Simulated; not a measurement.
Ti2F2N:
```
CELL_PARAMETERS angstrom
      2.88149     0.00000     0.00000
     -1.44074     2.49544     0.00000
      0.00000     0.00000    36.00000
ATOMIC_POSITIONS crystal
  F  0.00000 0.00000 0.42928
  Ti 0.66667 0.33333 0.46536
  N  0.00000 0.00000 0.50000
  Ti 0.33333 0.66667 0.53464
  F  0.00000 0.00000 0.57072
```
The run is spin-polarised, in the one order tried: ferromagnetic.
The layer is periodic in x and y and isolated along z.

Relaxed with r²SCAN+D4.

Task: All from r²SCAN+D4 in a plane-wave PAW code, unless another level is named. Give the Bader charges.

Result: F -0.76, Ti +1.63, N -1.76 e.

Task: What about the net moment?

Result: 0.16 μB per atom.

Space group P-3m1 (M2XT2 MXene (hcp sites)-type). The layer was typed in or built on a layer type; whether it exists free-standing was not checked. The r²SCAN+D4 relaxation kept the symmetry of its start; whether a distortion lowers the energy is not shown. The final state is ferromagnetic, the only order run, not a proven ground state. Other orbital occupations within this spin state were not tried. No Hubbard U is applied.

Potentials: the later of the program's two PAW sets.
